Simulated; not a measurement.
SnTe:
```xyz
2
Lattice="2.2632 1.3067 3.7473 -2.2632 1.3067 3.7473 0.0000 -2.6133 3.7473" Properties=species:S:1:pos:R:3 pbc="T T T"
Sn     0.0000     0.0000     2.7180
Te     0.0000     0.0000     8.5238
```

Relaxed with PBE. Special points in fractions of this cell's reciprocal vectors: Γ (0.000, 0.000, 0.000); T (0.500, 0.500, 0.500); H2 (0.752, 0.248, 0.500); H0 (0.500, -0.248, 0.248); L (0.500, 0.000, 0.000); S0 (0.374, -0.374, 0.000); S2 (0.626, 0.000, 0.374); F (0.500, 0.000, 0.500).

**Question.** List the band energies nearest the valence-band maximum at these points for the unnamed program at the PBE level (PAW).

**Answer.** In eV from the valence-band maximum; about four levels below and three above (degenerate sets whole), none deeper than 8.9 eV; points with the same levels are listed once.

```csv
k,below,above
Γ,-4.75 -1.88 -1.85 -1.85,3.14 3.30 3.30
T,-7.83 -1.56 -1.56 -0.17,0.59 0.70 0.70
H2,-7.06 -4.32 -4.31 -0.72,1.06 4.64 4.66
L,-7.88 -1.65 -1.63 0.00,0.26 0.67 0.76
S0,-7.11 -4.64 -2.88 -2.40,2.92 3.18 4.44
F,-6.37 -4.93 -3.31 -3.31,2.42 4.79 4.94
```

Space group R3m. The cell is a constructed one: a structure type filled with these elements; neither database checked (COD, Materials Project) lists it. It is not the phase usual at ambient conditions (space group No. 225). The cell was relaxed with PBE under the symmetry of its start; whether a distortion lowers the energy is not shown. Spin–orbit coupling is left out wherever it is not named.

Potentials: the later of the program's two PAW sets.
